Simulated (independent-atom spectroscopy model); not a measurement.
X-ray reflectivity of WS₂ / BN / GaP / Sn / Si

Calculated: specular X-ray reflectivity by Parratt recursion with Névot-Croce roughness and Henke factors; no beam divergence or background; θ is the grazing angle of incidence, not 2θ. Photon energy 17479.3 eV; layers from the top.

| layer | density (g/cm³) | thickness (nm) | roughness of its top (nm) |
| --- | --- | --- | --- |
| WS₂ | 7.27 | 3.29 | 0.55 |
| BN | 1.97 | 4.35 | 0.33 |
| GaP | 3.84 | 5.29 | 0.38 |
| Sn | 6.9 | 6.73 | 0.47 |
| Si | 2.33 | substrate | 0.47 |

(θ (°), log₁₀ R): (0.070, -0.03), (0.090, -0.05), (0.110, -0.08), (0.130, -0.22), (0.150, -1.14), (0.170, -0.65), (0.190, -0.58), (0.210, -0.85), (0.230, -1.54), (0.250, -1.87), (0.270, -1.41), (0.290, -1.35), (0.310, -1.54), (0.330, -1.86), (0.350, -2.05), (0.370, -2.05), (0.390, -2.15), (0.410, -2.51), (0.430, -3.35), (0.450, -3.23), (0.470, -2.72), (0.490, -2.64), (0.510, -2.81), (0.530, -3.28), (0.550, -4.20), (0.570, -4.11), (0.590, -3.81), (0.610, -3.94), (0.630, -4.44), (0.650, -4.98), (0.670, -4.94), (0.690, -5.78), (0.710, -4.92), (0.730, -4.09), (0.750, -3.75), (0.770, -3.65), (0.790, -3.76), (0.810, -4.07), (0.830, -4.57), (0.850, -4.59), (0.870, -4.33), (0.890, -4.29), (0.910, -4.48), (0.930, -4.76), (0.950, -4.73), (0.970, -4.54), (0.990, -4.51), (1.010, -4.67), (1.030, -5.08), (1.050, -5.46), (1.070, -5.11), (1.090, -4.85), (1.110, -4.80), (1.130, -4.92), (1.150, -5.17), (1.170, -5.52), (1.190, -5.80), (1.210, -5.79), (1.230, -5.70), (1.250, -5.70)

The reflectivity stays below one half from 0.15° on. Away from its ends the grid shows 10 minima deeper than 0.02 in log₁₀ R, and log₁₀ R is -5.7 at 1.25°.
